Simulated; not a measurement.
Input file for the program:

Input:
```yaml
crystal:
  lattice:
    - [3.8808628048, 0.0, 0.0]
    - [-1.9404314024, 3.3609257775, 0.0]
    - [0.0, 0.0, 46.0]
  periodic: [true, true, false]
  atoms:
    - { symbol: P, position: [0.3333333333, 0.6666666667, 0.3918871051] }
    - { symbol: Ge, position: [0.6666666667, 0.3333333333, 0.4137439863] }
    - { symbol: P, position: [0.6666666667, 0.3333333333, 0.4632739887] }
    - { symbol: Y, position: [0.0, 0.0, 0.5] }
    - { symbol: P, position: [0.3333333333, 0.6666666667, 0.5367260113] }
    - { symbol: Ge, position: [0.3333333333, 0.6666666667, 0.5862560137] }
    - { symbol: P, position: [0.6666666667, 0.3333333333, 0.6081128949] }
kpoints:
  mp_grid: { grid: [18, 18, 1] }
hamiltonian:
  xc: r2scan
  dispersion: d4
  pseudopotentials: { kind: paw }
scf:
  occupations: { method: gaussian, width: 0.05 }
relax:
  f_tol: 0.005
  max_steps: 150
output:
  eigenvalues: true
  stress: true
  write_potential: true
  volumetric_format: []
```

Output (shortened):

```
WARN output.stress: scf.convergence.dr2_threshold = 2.5e-8 eV (the default of a walk held to its f_tol) is looser than the 7e-10 eV advised for a printed …
Relaxation: its limit of steps is 150 (relax.max_steps)
Pseudopotentials: kind: paw
Pseudopotential: P, paw, valence charge 5
Pseudopotential: Ge, paw, valence charge 14
Pseudopotential: Y, paw, valence charge 11
Functional definition: r2SCAN
Crystal: 7 atoms, lattice volume = 599.991 Å³
Basis set: ecut = 500 eV, 15173 PW (Γ), exchange–correlation on 120×120×1440 points (64 copies of the dense FFT grid, shifted against one another)
Bands: 37, of which v1, the nominal top of the filled ones, is band 30 counted from 1 (29 counted from 0)
Symmetry: 12 space group operations
Space group: P-3m1 (ITA 164), of the structure as read, at distance tolerance 8.4e-5 Å
k-points: 37 of 324
PAW frozen core: P, regenerated for the run's functional
PAW frozen core: Ge, regenerated for the run's functional
PAW frozen core: Y, regenerated for the run's functional
Initial wavefunctions: pseudopotential atomic-orbital guess
Eigensolver: davidson
Functional: x = r2scan, c = r2scan; τ floored in thin density (d = 2e-4 eV/Å³)
all-band conjugate gradients solve this SCF's bands
SCF 1 converged in 8 iterations: F = -15504.568308 eV  dr2 = 2.42e-8
relax step   1: F+E_penalty+E_count = -15504.56830752 eV  Δ(F+E_penalty+E_count) = +0.000e0 eV  max|allowed force component| = 5.318e-1 eV/Å  Δτ_max = 0.0000 Å  (8 SCF iters, dr2 threshold 6.25e-7 eV, accepted)
density extrapolation: transplant  |δρ|_rms = 1.722e-2 e/Å³  SAD shift = 3.745e-1 e/Å³
Crystal: 7 atoms, lattice volume = 599.991 Å³
Initial density: handed on by an earlier stage of this run
Initial wavefunctions: those handed on with the density
SCF 2 converged in 7 iterations: F = -15504.518766 eV  dr2 = 1.93e-6
relax step   2: F+E_penalty+E_count = -15504.51876614 eV  Δ(F+E_penalty+E_count) = +4.954e-2 eV  max|allowed force component| = 8.410e-1 eV/Å  Δτ_max = 0.1949 Å  (7 SCF iters, dr2 threshold 1.77e-5 eV, rejected (line search))
density extrapolation: transplant  |δρ|_rms = 1.742e-2 e/Å³  SAD shift = 2.343e-1 e/Å³
Crystal: 7 atoms, lattice volume = 599.991 Å³
SCF 3 converged in 8 iterations: F = -15504.611027 eV  dr2 = 8.73e-8
relax step   3: F+E_penalty+E_count = -15504.61102686 eV  Δ(F+E_penalty+E_count) = -4.272e-2 eV  max|allowed force component| = 3.593e-2 eV/Å  Δτ_max = 0.0950 Å  (8 SCF iters, dr2 threshold 1.00e-7 eV, accepted)
density extrapolation: transplant  |δρ|_rms = 1.737e-2 e/Å³  SAD shift = 1.060e-2 e/Å³
Crystal: 7 atoms, lattice volume = 599.991 Å³
SCF 4 converged in 6 iterations: F = -15504.611222 eV  dr2 = 1.90e-8
relax step   4: F+E_penalty+E_count = -15504.61122223 eV  Δ(F+E_penalty+E_count) = -1.954e-4 eV  max|allowed force component| = 1.259e-3 eV/Å  Δτ_max = 0.0051 Å  (6 SCF iters, accepted)
Crystal: 7 atoms, lattice volume = 599.991 Å³
SCF 5 converged in 2 iterations: F = -15504.611222 eV  dr2 = 2.74e-9
WARN: The output density's exchange-correlation potential varies sharply where the density is thin …
SCF converged after 2 iterations
Free energy (F): -15504.611222 eV
Harris-Foulkes:  -15504.611222 eV  (|F-HF|=1.23e-9)
Internal energy: -15504.607715 eV  (E = F + TS)
E sigma→0 (E₀):  -15504.609469 eV
Entropy (-TS):   -0.003507 eV (-0.501 meV/atom)
Fermi energy:    -5.945504 eV
--- Per-component energies (eV) ---
  E_band       = -1226.129107
  E_kinetic    = 799.127754
  E_local      = -187753.024535  (includes V_loc(G=0)·N_el)
  E_nonlocal   = 1023.882801
  E_hartree    = 93009.635824
  E_xc         = -535.752665
  E_vxc        = -612.734424  (∫ρ·V_xc dr)
  E_paw        = -9214.345098  (= ΣΔE_a)
  E_vpaw       = -734.221703  (= ΣTr[D̂ρ^β])
  E_aug_tail   = 0.000036  (compensation charges beyond the density's cutoff)
  E_vtau       = 31.579089  (kinetic-family band-sum trace: ∫τ·v_τ [+ j·A + Jᵃ·Aᵃ] dr)
  E_ewald      = 87169.220601
  E_disp       = -0.663579  (pairwise vdW)
  E_core_change = -2.688854  (= ΣΔE_core)
  E_smearing   = -0.003507  (= −TS)
  E_closure    = 0.000000  (closes the sum)
  Σ components = -15504.611222   (vs F -15504.611222, Δ=0.00e0)
--- Forces (eV/Å), atoms counted from 1 ---
  atom   1  P      0.00000000     0.00000000    -0.00118503
  atom   2  Ge     0.00000000     0.00000000    -0.00130369
  atom   3  P      0.00000000     0.00000000     0.00063785
  atom   4  Y      0.00000000     0.00000000     0.00000000
  atom   5  P      0.00000000     0.00000000    -0.00063785
  atom   6  Ge     0.00000000     0.00000000     0.00130369
  atom   7  P      0.00000000     0.00000000     0.00118503
  max |Σ_I F_I| component: 0.0 eV/Å
--- 2D stress c σ (N/m, compression-positive) ---
       -6.473415       0.000000       0.000000
        0.000000      -6.473415       0.000000
        0.000000       0.000000       0.000000
  P = ½ c Tr σ = -6.4734 N/m
  The stress holds the Pulay correction. Without it, at fixed plane waves: P = -6.5119 N/m
  The stress includes an estimate of the error left by incomplete SCF convergence (largest component 0.0003 N/m …
--- Band table (eV; the first three rows and the last of 37) ---
  k-point 0: bands = ["-48.8792", "-31.1774", "-31.1774", "-31.1597", "-31.1597", "-31.1597", "-31.1597", "-31.1340", "-31.1340", "-31.1340", "-31.1340", "-28.2909", "-28.2096", "-28.2096", "-18.7945", "-18.7586", "-16.4267", "-15.7353", "-11.7662", …
  k-point 1: bands = ["-48.8786", "-31.1773", "-31.1772", "-31.1599", "-31.1599", "-31.1595", "-31.1595", "-31.1341", "-31.1341", "-31.1340", "-31.1340", "-28.2888", "-28.2185", "-28.2114", "-18.7599", "-18.7247", "-16.3983", "-15.7296", "-11.7588", …
  k-point 2: bands = ["-48.8769", "-31.1768", "-31.1768", "-31.1602", "-31.1602", "-31.1590", "-31.1590", "-31.1343", "-31.1343", "-31.1337", "-31.1337", "-28.2827", "-28.2441", "-28.2168", "-18.6570", "-18.6236", "-16.3163", "-15.7135", "-11.7501", …
  k-point 36: bands = ["-48.8573", "-31.1706", "-31.1706", "-31.1634", "-31.1634", "-31.1557", "-31.1557", "-31.1334", "-31.1334", "-31.1334", "-31.1334", "-28.4058", "-28.4058", "-28.2109", "-16.3229", "-16.3229", "-15.9197", "-15.9197", "-13.6988", …
  band table: 37 of 37 bands, residual norms ≤ 1.0e-3 eV
--- Relaxed structure (4 steps of the walk, 3 accepted, 0 SCFs on fresh bases) ---
  F+E_penalty+E_count = -15504.61122223 eV   max|allowed force component| = 1.259e-3 eV/Å
  cell:  # Å, volume = 599.9914 Å³
    - [3.880862804765977, 0.0, 0.0]
    - [-1.9404314023829885, 3.3609257775294648, 0.0]
    - [0.0, 0.0, 46.0]
  atoms:
    - { symbol: P, position: [0.33333333333333326, 0.6666666666666665, 0.3938411213743116] }
    - { symbol: Ge, position: [0.6666666666666666, 0.33333333333333326, 0.4150176951692173] }
    - { symbol: P, position: [0.6666666666666666, 0.33333333333333326, 0.4647340376998336] }
    - { symbol: Y, position: [0.0, 0.0, 0.5000000000000001] }
    - { symbol: P, position: [0.33333333333333326, 0.6666666666666665, 0.5352659623001664] }
    - { symbol: Ge, position: [0.33333333333333326, 0.6666666666666665, 0.5849823048307828] }
    - { symbol: P, position: [0.6666666666666666, 0.33333333333333326, 0.6061588786256885] }
```

Cost: around 13 core-minutes (rough) on shared cores.

This run is a variant of the relaxed cell: strain +4 % along x, +4 % along y, atoms relaxed.

The layer was typed in or built on a layer type; whether it exists free-standing was not checked. The strained cell keeps its size and symmetry.

Potentials: the later of the program's two PAW sets.

The program is a plane-wave DFT code.
